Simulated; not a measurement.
The relaxed structure here is a generated cell of GaP: the first start was made by placing the elements on the sites of a structure type, and the end was not matched to a known phase here, so it may be hypothetical. Known forms of GaP include space group No. 216.

A relaxed structure of GaP. Method: PBEsol (plane waves to 420 eV, PAW, scalar-relativistic).

```cif
data_Ga2P2
_chemical_formula_sum 'Ga2 P2'
_space_group_name_H-M_alt 'P 1'
_space_group_IT_number 1
_cell_length_a 3.54864
_cell_length_b 3.54864
_cell_length_c 6.46793
_cell_angle_alpha 90.000
_cell_angle_beta 90.000
_cell_angle_gamma 90.000
loop_
_space_group_symop_operation_xyz
  'x, y, z'
loop_
_atom_site_label
_atom_site_type_symbol
_atom_site_fract_x
_atom_site_fract_y
_atom_site_fract_z
_atom_site_occupancy
Ga1 Ga 0.00000 0.50000 0.00000 1
Ga2 Ga 0.50000 0.00000 0.50000 1
P1 P 0.00000 0.00000 0.25000 1
P2 P 0.00000 0.00000 0.75000 1
```

Determine the symmetry and give the standard cell with its independent sites.

Space group P4₂/mmc (No. 131); a = b = 3.549 Å, c = 6.468 Å, α = β = γ = 90.00°

```tsv
atom	site	symmetry	x	y	z
Ga	2c	mmm.	0.0000	0.5000	0.0000
P	2e	-4m2	0.0000	0.0000	0.2500
```

Give the shortest distances between elements (the closest pairs, up to four, under 3.6 Å).

Ga–P 2.40 Å; P–P 3.23 Å; Ga–Ga 3.55 Å.

* **Volume per atom**: 20.36 Å³
* **Density**: 4.11 g/cm³
* **Band gap**: no gap (metallic)
* **Density of states at the Fermi level**: about 0.47 states/eV/atom (0.05 eV Fermi–Dirac broadening, 13×13×7 k-mesh)

No spin polarisation in the result.

The run could not lower the symmetry of its start; a shaken copy of this end point relaxes with PBEsol to P6₃mc (No. 186), 0.61 eV/atom lower.
